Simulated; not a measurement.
The relaxed structure here is a generated cell of InSb: the first start was made by placing the elements on the sites of a structure type, and the end was not matched to a known phase here, so it may be hypothetical. Known forms of InSb include space group No. 216.

A relaxed structure of InSb. Space group P1 (No. 1). Computed with PBE (plane waves to 420 eV, PAW, scalar-relativistic).

```xyz
8
Lattice="4.5392 0.0000 0.0000 2.0360 6.2234 0.0000 1.0105 -0.1538 8.8718" Properties=species:S:1:pos:R:3 pbc="T T T"
In     3.1917     0.1725     0.5811
In     3.2320     0.0733     3.5380
In     4.1643     2.9962     2.2645
In     4.9067     4.1547     6.9088
Sb     1.8262     3.5220     0.2164
Sb     2.6797     4.3506     4.6288
Sb     1.9243     0.9092     7.7788
Sb     1.1738     1.7609     4.7943
```

- Volume per atom: 31.33 Å³
- Band gap: no gap (metallic)
- Density of states at the Fermi level: about 0.37 states/eV/atom (0.05 eV Fermi–Dirac broadening, 11×8×6 k-mesh)
- Shortest distances: Sb–Sb 2.93 Å; In–Sb 2.94 Å; In–In 2.96 Å
- k-mesh: 11×8×6

Band energies at high-symmetry points (eV from the Fermi level; labels of this space group; no spin-orbit coupling), from −5 eV up to 3.9 eV:

| point | energies |
|---|---|
| Γ | -4.66 -3.38 -3.26 -2.41 -2.24 -1.74 -1.47 -1.13 -0.97 -0.18 0.08 1.18 1.62 1.73 2.16 2.72 2.77 3.16 3.59 |
| X | -4.89 -4.84 -2.71 -2.29 -1.83 -1.51 -1.30 -1.26 -0.64 -0.15 0.15 0.48 1.10 1.51 1.85 2.91 3.21 3.41 |
| Y | -3.49 -3.25 -2.21 -1.99 -1.66 -1.50 -1.28 -0.87 -0.76 0.07 0.41 0.75 1.31 1.72 1.92 2.34 2.43 2.86 3.20 3.35 |
| Z | -4.43 -3.87 -3.63 -2.79 -2.18 -1.73 -1.35 -0.73 -0.56 -0.24 0.30 1.27 1.58 1.87 2.13 2.53 3.36 |
| R2 | -4.78 -3.32 -3.07 -2.47 -2.23 -1.99 -1.69 -1.43 -0.92 -0.33 -0.18 0.22 1.69 2.57 3.27 3.71 |
| T2 | -4.72 -4.47 -3.81 -3.70 -3.05 -2.51 -1.71 -1.39 -0.87 -0.54 -0.14 0.48 1.31 1.72 2.06 2.17 2.79 3.12 3.25 |
| U2 | -4.97 -4.27 -3.49 -3.04 -2.77 -2.11 -2.00 -1.62 -1.43 -1.31 -0.28 0.38 1.13 1.50 2.12 2.46 3.28 3.69 |
| V2 | -4.70 -4.09 -2.11 -2.06 -1.75 -1.54 -1.40 -0.69 -0.22 0.45 0.70 0.81 1.02 1.47 2.15 2.54 2.82 3.09 3.21 3.45 |

No spin polarisation in the result.

It was reached from a disturbed copy of a P4₂/mmc (No. 131) cell, against which it lies -0.23 eV/atom.
